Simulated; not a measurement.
A run. Input:

Input:
```yaml
crystal:
  lattice:
    - [-2.2443061542, 2.2443061542, 6.5593136196]
    - [2.2443061542, -2.2443061542, 6.5593136196]
    - [2.2443061542, 2.2443061542, -6.5593136196]
  atoms:
    - { symbol: Rb, position: [0.0, 0.0, 0.0] }
    - { symbol: Br, position: [0.75, 0.25, 0.5] }
    - { symbol: Br, position: [0.25, 0.75, 0.5] }
    - { symbol: Br, position: [0.5, 0.5, 0.0] }
kpoints:
  mp_grid: { grid: [13, 13, 13] }
  band_path:
    path:
      - [[0.0, 0.0, 0.0], [0.0, 0.0, 0.5], [0.25, 0.25, 0.25], [0.0, 0.5, 0.0], [0.0, 0.0, 0.0], [0.5, 0.5, -0.5], [0.2792676206, 0.7207323794, -0.2792676206]]  # Γ-X-P-N-Γ-M-S
      - [[-0.2792676206, 0.2792676206, 0.2792676206], [0.0, 0.0, 0.0]]  # S_0-Γ
      - [[0.0, 0.0, 0.5], [-0.0585352412, 0.0585352412, 0.5]]  # X-R
      - [[0.5, 0.5, -0.0585352412], [0.5, 0.5, -0.5]]  # G-M
    npoints: 12
hamiltonian:
  xc: r2scan
  pseudopotentials: { kind: paw }
scf:
  n_extra_bands: 8
  convergence: { dr2_threshold: 0.0000000001 }
  occupations: { method: gaussian, width: 0.05 }
checkpoint: { write: metal.run }
output:
  forces: true
  stress: true
  eigenvalues: true
  cutoff_correction: 700 eV
  dos:
    e_range: [-15.0, 12.0]
    de: 0.05
    nscf_kmesh: { grid: [20, 20, 20] }
    projected: { site_lists: { cell: [Br, Rb] } }
```

Output (shortened):

```
basis.fft_grid_basis auto: the FFT boxes are laid along the combinations [[1, 0, 1], [0, 1, 1], [0, 0, 1]] of the cell's own vectors, 4.489, 4.489 and 7.287 Å …
Pseudopotential: Rb, paw, valence charge 9
Pseudopotential: Br, paw, valence charge 7
Functional definition: r2SCAN
Crystal: 4 atoms, lattice volume = 132.155 Å³
Basis set: ecut = 500 eV, 3379 PW (Γ), FFT grids on a1+a3, a2+a3, a3, exchange–correlation on 144×144×216 points (64 copies of the dense FFT grid, shifted against one another)
Bands: 23, of which v1, the nominal top of the filled ones, is band 15 counted from 1 (14 counted from 0)
Symmetry: 16 space group operations
Space group: I4/mmm (ITA 139), of the structure as read, at distance tolerance 5.1e-5 Å
k-points: 196 of 2197
SCF iter   1: F=—  HF=-11659.396256 eV  |F-HF|=—  |Δ(HF+E_count)|=         —  Δρ=6.93e-3  dr2=2.38e-1  dr2_τ=1.43e-2  ethr=1.77e-3  ⟨swp⟩=8.8  Hψ=26735  notcnv=0  defer=103
preconditioner: auto → Kerker (q_TF=auto, 2.131 Å⁻¹)
SCF iter   2: F=—  HF=-11659.389772 eV  |F-HF|=—  |Δ(HF+E_count)|=   6.48e-3  Δρ=2.53e-3  dr2=9.50e-3  dr2_τ=2.88e-3  ethr=7.93e-4  ⟨swp⟩=2.0  Hψ=7194  notcnv=0  defer=443
SCF iter   3: F=—  HF=-11659.388905 eV  |F-HF|=—  |Δ(HF+E_count)|=   8.67e-4  Δρ=1.39e-3  dr2=6.11e-3  dr2_τ=5.53e-5  ethr=3.17e-5  ⟨swp⟩=2.1  Hψ=4595  notcnv=0  defer=443
SCF iter   4: F=—  HF=-11659.387598 eV  |F-HF|=—  |Δ(HF+E_count)|=   1.31e-3  Δρ=4.59e-4  dr2=6.51e-4  dr2_τ=1.29e-5  ethr=2.04e-5  ⟨swp⟩=2.4  Hψ=5052  notcnv=0  defer=443
SCF iter   5: F=—  HF=-11659.387569 eV  |F-HF|=—  |Δ(HF+E_count)|=   2.85e-5  Δρ=4.38e-4  dr2=9.16e-4  dr2_τ=4.20e-5  ethr=2.17e-6  ⟨swp⟩=2.3  Hψ=6566  notcnv=0  defer=443
SCF iter   6: F=—  HF=-11659.387504 eV  |F-HF|=—  |Δ(HF+E_count)|=   6.51e-5  Δρ=1.84e-4  dr2=1.60e-4  dr2_τ=2.26e-6  ethr=2.17e-6  ⟨swp⟩=1.0  Hψ=4065  notcnv=0  defer=443
SCF iter   7: F=—  HF=-11659.387495 eV  |F-HF|=—  |Δ(HF+E_count)|=   9.31e-6  Δρ=7.33e-5  dr2=2.54e-5  dr2_τ=4.91e-7  ethr=5.32e-7  ⟨swp⟩=1.0  Hψ=4065  notcnv=0  defer=443
SCF iter   8: F=—  HF=-11659.387491 eV  |F-HF|=—  |Δ(HF+E_count)|=   3.83e-6  Δρ=3.90e-5  dr2=6.97e-6  dr2_τ=2.40e-8  ethr=8.46e-8  ⟨swp⟩=1.0  Hψ=4074  notcnv=0  defer=443
SCF iter  11: F=-11659.387592 eV  HF=-11659.387592 eV  |F-HF|=1.82e-12  |Δ(HF+E_count)|=  3.57e-10  Δρ=1.47e-7  dr2=4.91e-11  dr2_τ=3.54e-12  ethr=1.00e-12  ⟨swp⟩=12.0  Hψ=26101  notcnv=0
SCF 1 converged in 11 iterations: F = -11659.387592 eV  dr2 = 4.91e-11
NSCF: frozen V_eff on 112 k-points
NSCF: frozen V_eff on 641 k-points
SCF converged after 11 iterations
Free energy (F): -11659.387592 eV
Harris-Foulkes:  -11659.387592 eV  (|F-HF|=1.82e-12)
Internal energy: -11659.381479 eV  (E = F + TS)
E sigma→0 (E₀):  -11659.384536 eV
Entropy (-TS):   -0.006113 eV (-1.528 meV/atom)
Estimated correction to a cutoff of 700 eV: -0.006503 eV
Fermi energy:    1.996149 eV
--- Per-component energies (eV) ---
  E_band       = -149.163909
  E_kinetic    = 591.409822
  E_local      = -1131.151291  (includes V_loc(G=0)·N_el)
  E_nonlocal   = 381.419708
  E_hartree    = 271.929819
  E_xc         = -873.201490
  E_vxc        = -489.793073  (∫ρ·V_xc dr)
  E_paw        = -9446.109179  (= ΣΔE_a)
  E_vpaw       = -70.364438  (= ΣTr[D̂ρ^β])
  E_aug_tail   =  0.000000  (compensation charges beyond the density's cutoff)
  E_vtau       = 25.455742  (kinetic-family band-sum trace: ∫τ·v_τ [+ j·A + Jᵃ·Aᵃ] dr)
  E_ewald      = -1453.057360
  E_core_change = -0.621509  (= ΣΔE_core)
  E_smearing   = -0.006113  (= −TS)
  E_closure    = 0.000000  (closes the sum)
  Σ components = -11659.387592   (vs F -11659.387592, Δ=0.00e0)
  [band-id]    e_kinetic+e_local+e_nonlocal+2·e_hartree+e_vxc+e_vpaw+e_augmentation_tail+e_vtau = -149.163892   (vs E_band -149.163909, Δ=1.76e-5)
--- Forces (eV/Å), atoms counted from 1 ---
  atom   1  Rb     0.00000000     0.00000000     0.00000000
  atom   2  Br     0.00000000     0.00000000     0.00000000
  atom   3  Br     0.00000000     0.00000000     0.00000000
  atom   4  Br     0.00000000     0.00000000     0.00000000
  max |Σ_I F_I| component: 0.0 eV/Å
--- Stress (GPa, compression-positive) ---
       -0.000551       0.000000       0.000000
        0.000000      -0.000551       0.000000
        0.000000       0.000000       0.003120
  P = ⅓ Tr σ = 0.0007 GPa (0.007 kbar)
--- Band table (eV; the first three rows and the last of 196) ---
  k-point 0: bands = ["-23.1844", "-13.1122", "-11.5545", "-10.8830", "-6.8740", "-6.7477", "-6.7477", "-1.0440", "-1.0440", "-0.6608", "1.2305", "1.8363", "1.8363", "2.0777", "2.3659", "2.3659", "8.0166", "8.8645", "9.3078", "10.2173", "11.3216", "11.7160", "11.7160"]
  k-point 1: bands = ["-23.1831", "-13.0728", "-11.6045", "-10.8976", "-6.8698", "-6.7601", "-6.7065", "-1.1125", "-0.8632", "-0.6143", "1.1457", "1.6555", "1.8623", "2.0198", "2.0723", "2.3923", "8.2220", "9.0575", "9.5158", "10.4333", "11.4107", "11.5543", "11.8548"]
  k-point 2: bands = ["-23.1797", "-12.9602", "-11.7378", "-10.9273", "-6.8588", "-6.7943", "-6.6246", "-1.2839", "-0.4872", "-0.3475", "0.9547", "1.0765", "1.3986", "1.8992", "2.0505", "2.4666", "8.6972", "9.6221", "10.1192", "10.7461", "10.8201", "11.2662", "12.1695"]
  k-point 195: bands = ["-23.1837", "-13.0904", "-11.5805", "-10.9101", "-6.8277", "-6.7451", "-6.7370", "-1.0161", "-1.0065", "-0.4168", "1.2364", "1.4600", "1.8426", "1.8719", "2.2488", "2.2506", "8.5189", "8.8904", "9.8853", "10.2891", "10.3046", "10.6913", "11.6394"]
```

Cost: roughly 110 core-seconds on shared cores.

The workflow started from a Materials Project entry (that database holds measured and hypothetical structures alike); the Crystallography Open Database copy checked does not list it. Its standing as an ambient phase is unchecked. The r²SCAN relaxation kept the symmetry of its start; whether a distortion lowers the energy is not shown. Spin–orbit coupling is left out wherever it is not named.

Potentials: the later of the program's two PAW sets.

The program is a plane-wave DFT code.
